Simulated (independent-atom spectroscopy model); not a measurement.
Model calculation of the refractive index n = 1 − δ + i β from Henke atomic scattering factors, independent atoms; the tables cover 30 eV to 30 keV.

The intended calculation: Pr₃AlNiS₇, density 4.609 g/cm³, photon energy 2293.2 eV.

**Question.** The run returned δ = 1.466e-01 and β = 2.799e-02. What was wrong with the input?

**Answer.** The density was typed in kg/m³, 1000 times too large, and δ and β scale with it. The sound input gives δ = 1.466e-04 and β = 2.799e-05. The typed input was:

```yaml
formula: Pr3AlNiS7
density: 4609   # g/cm3
photon_energy: 2293.2   # eV
```
